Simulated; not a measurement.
CeBPd₃:
```
CeBPd3
1.0
    4.31066     0.00000     0.00000
    0.00000     4.31066     0.00000
    0.00000     0.00000     4.31066
Ce Pd B
1 3 1
Cartesian
  0.00000   0.00000   0.00000
  0.00000   2.15533   2.15533
  2.15533   0.00000   2.15533
  2.15533   2.15533   0.00000
  2.15533   2.15533   2.15533
```
Starting moments (μB, in the order of the atoms Ce Pd Pd Pd B): 0.7 0.0 0.0 0.0 0.0.

Relaxed with PBEsol.

**Question.** Map the electron localisation function on the plane through (0.000, 0.000, 0.000) spanned by u = [1, 0, 0] and v = [0, 1, 1] in lattice vectors, from plane-wave PAW PBEsol.

**Answer.** x is the fraction of u, y of v (the angle between them is 90°; rows are the nearest grid lines); atoms in the plane: Ce at (0.00, 0.00), Pd at (0.00, 0.50), B at (0.50, 0.50).
```
y \ x   0.000  0.0909  0.182  0.273  0.364  0.455  0.545  0.636  0.727  0.818  0.909   1.00
------  -----  ------  -----  -----  -----  -----  -----  -----  -----  -----  -----  -----
1.00    0.000   0.558  0.876  0.382  0.082  0.155  0.155  0.082  0.382  0.876  0.558  0.000
0.933   0.613   0.837  0.842  0.269  0.106  0.204  0.204  0.106  0.269  0.842  0.837  0.613
0.833   0.736   0.549  0.187  0.110  0.202  0.238  0.238  0.202  0.110  0.187  0.549  0.736
0.767   0.145   0.122  0.116  0.181  0.231  0.239  0.239  0.231  0.181  0.116  0.122  0.145
0.700   0.252   0.234  0.217  0.262  0.322  0.358  0.358  0.322  0.262  0.217  0.234  0.252
0.600   0.535   0.508  0.266  0.341  0.617  0.577  0.577  0.617  0.341  0.266  0.508  0.535
0.533   0.315   0.508  0.388  0.367  0.588  0.052  0.052  0.588  0.367  0.388  0.508  0.315
0.467   0.315   0.508  0.388  0.367  0.588  0.052  0.052  0.588  0.367  0.388  0.508  0.315
0.400   0.535   0.508  0.266  0.341  0.617  0.577  0.577  0.617  0.341  0.266  0.508  0.535
0.300   0.252   0.234  0.217  0.262  0.322  0.358  0.358  0.322  0.262  0.217  0.234  0.252
0.233   0.145   0.122  0.116  0.181  0.231  0.239  0.239  0.231  0.181  0.116  0.122  0.145
0.167   0.736   0.549  0.187  0.110  0.202  0.238  0.238  0.202  0.110  0.187  0.549  0.736
0.0667  0.613   0.837  0.842  0.269  0.106  0.204  0.204  0.106  0.269  0.842  0.837  0.613
0.000   0.000   0.558  0.876  0.382  0.082  0.155  0.155  0.082  0.382  0.876  0.558  0.000
```

The density is the valence pseudo-density with augmentation charge, so density and ELF within about 1 Å of a nucleus are not all-electron values.

Space group Pm-3m (cubic perovskite). The workflow started from an entry of the Crystallography Open Database (COD). Its standing as an ambient phase is unchecked. The PBEsol relaxation kept the symmetry of its start; whether a distortion lowers the energy is not shown. The final state is ferromagnetic, the only order run, not a proven ground state. Caveat: open 4f shells can settle in a state that is not the lowest. No Hubbard U is applied. Scalar-relativistic: spin–orbit coupling is off unless named, which matters more the heavier the elements.

Potentials: the later of the program's two PAW sets.
